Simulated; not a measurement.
Data:

Fe$_{3}$C:
```xyz
8
Lattice="4.6651 0.0000 0.0000 -2.3326 4.0401 0.0000 0.0000 0.0000 4.3167" Properties=species:S:1:pos:R:3 pbc="T T T"
Fe    -1.5945     2.7618     2.1584
Fe     1.4761     0.0000     0.0000
Fe     0.7381     1.2784     2.1584
Fe    -0.7381     1.2784     0.0000
Fe     3.1890     0.0000     2.1584
Fe     1.5945     2.7618     0.0000
C      2.3326     1.3467     3.2376
C      0.0000     2.6934     1.0792
```
The run is spin-polarised.

This is the r²SCAN-relaxed structure.

**Question.** All from plane-wave PAW r²SCAN, unless another level is named. Predict the magnetic order.

**Answer.** ferromagnetic.

Space group P6_322. The first step of the workflow began from a Materials Project structure, measured or hypothetical; the Crystallography Open Database copy checked does not list it. COD files the formula under space group No. 62, so this cell is another polymorph or a model. Its standing as an ambient phase is unchecked. The r²SCAN relaxation kept the symmetry of its start; its stability against distortions is not shown here. Magnetic state: ferromagnetic, chosen from 5 collinear starts compared on coarse meshes (ties went to the first, and starts can fall back to one state), not a proven ground state. Other orbital occupations within this spin state were not tried. For itinerant 3d metals, meta-GGAs of the SCAN family and hybrids are commonly reported to give too large moments.

Potentials: the later of the program's two PAW sets.
